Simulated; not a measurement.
Mo:
```
Mo
1.0
    4.06703     0.00000     0.00000
   -2.03351     3.52215     0.00000
    0.00000     0.00000    26.00000
Mo
2
Cartesian
  0.00000   2.34810  13.00000
  2.03351   1.17405  13.00000
```
The run is spin-polarised; directions of the spins, atom by atom: ↑ ↓.
The layer is periodic in x and y and isolated along z.

Relaxed with r²SCAN+D4. Special points in fractions of this cell's reciprocal vectors: Γ (0.000, 0.000, 0.000); M (0.500, 0.000, 0.000); K (0.333, 0.333, 0.000).

Problem. List the band energies nearest the valence-band maximum at these points for the unnamed program at the r²SCAN+D4 level (PAW).

Solution. In eV from the valence-band maximum; about four levels below and three above (degenerate sets whole), none deeper than 8.9 eV; points with the same levels are listed once.

```
k                      below           above
---  -----------------------  --------------
Γ ↑  -1.47 -1.47 -0.46 -0.46  0.66 0.66 1.20
M ↑  -2.06 -1.72 -1.12 -0.26  1.04 1.27 2.03
K ↑   -1.43 -1.24 -0.75 0.00  0.43 1.90 3.17
```

Space group P6/mmm (flat honeycomb-type). The layer was typed in or built on a layer type; whether it exists free-standing was not checked. It is flat by the symmetry kept. The r²SCAN+D4 relaxation kept the symmetry of its start, as lowered by the spin order; whether a distortion lowers the energy is not shown. The final state is antiferromagnetic, not a proven ground state; a ferromagnetic start, tried before the relaxation, lost its moments and ended higher in energy than the antiferromagnetic one. Other orbital occupations within this spin state were not tried. Point labels and valley counts follow the cell and symmetry of the run, lower than the named group. Spin–orbit coupling is left out wherever it is not named.

Potentials: the later of the program's two PAW sets.
